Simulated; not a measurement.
Cs2NaFeF6:
```
Cs2NaFeF6
1.0
    0.00000     4.35812     4.35812
    4.35812     0.00000     4.35812
    4.35812     4.35812     0.00000
Cs Na Fe F
2 1 1 6
Direct
  0.75000   0.75000   0.75000
  0.25000   0.25000   0.25000
  0.50000   0.50000   0.50000
  0.00000   0.00000   0.00000
  0.77520   0.22480   0.77520
  0.22480   0.77520   0.22480
  0.77520   0.22480   0.22480
  0.22480   0.77520   0.77520
  0.77520   0.77520   0.22480
  0.22480   0.22480   0.77520
```
The run started spin-polarised and ended ferromagnetic, with 5.0 μB per cell.

Relaxed with r²SCAN. Special points in fractions of this cell's reciprocal vectors: Γ (0.000, 0.000, 0.000); X (0.500, 0.000, 0.500); U (0.625, 0.250, 0.625); K (0.375, 0.375, 0.750); L (0.500, 0.500, 0.500); W (0.500, 0.250, 0.750).

Problem. List the band energies nearest the valence-band maximum at these points for the unnamed program at the r²SCAN level (PAW).

Solution. In eV from the valence-band maximum; about four levels below and three above (degenerate sets whole), none deeper than 8.9 eV; points with the same levels are listed once.

```
k                                  below                above
---  -----------------------------------  -------------------
Γ ↑          -1.30 -1.30 -1.30 0.00 0.00       6.65 7.99 7.99
X ↑               -1.52 -1.52 -0.34 0.00       8.62 8.75 8.85
U ↑              -1.55 -1.51 -0.26 -0.04       8.78 9.17 9.20
L ↑              -1.40 -1.40 -0.08 -0.08  8.45 8.79 9.53 9.53
W ↑              -1.55 -1.55 -0.25 -0.05       8.94 9.15 9.15
Γ ↓  -1.38 -1.38 -1.38 -1.34 -1.34 -1.34       2.89 2.89 2.89
X ↓        -1.52 -1.52 -1.47 -1.47 -1.35       2.86 2.94 2.94
U ↓              -1.54 -1.50 -1.49 -1.34       2.88 2.93 2.93
L ↓              -1.44 -1.44 -1.41 -1.41       2.90 2.91 2.91
W ↓              -1.58 -1.56 -1.40 -1.40       2.90 2.90 2.94
```

Space group Fm-3m. The first step of the workflow began from a Materials Project structure, measured or hypothetical; the Crystallography Open Database copy checked does not list it. COD files the formula under space group No. 166, so this cell is another polymorph or a model. Its standing as an ambient phase is unchecked. The cell was relaxed with r²SCAN under the symmetry of its start; its stability against distortions is not shown here. Magnetic state: ferromagnetic, chosen from 3 collinear starts compared on coarse meshes (ties went to the first, and starts can fall back to one state), not a proven ground state. Other orbital occupations within this spin state were not tried. No Hubbard U is applied. Scalar-relativistic: spin–orbit coupling is off unless named, which matters more the heavier the elements.

Potentials: the later of the program's two PAW sets.
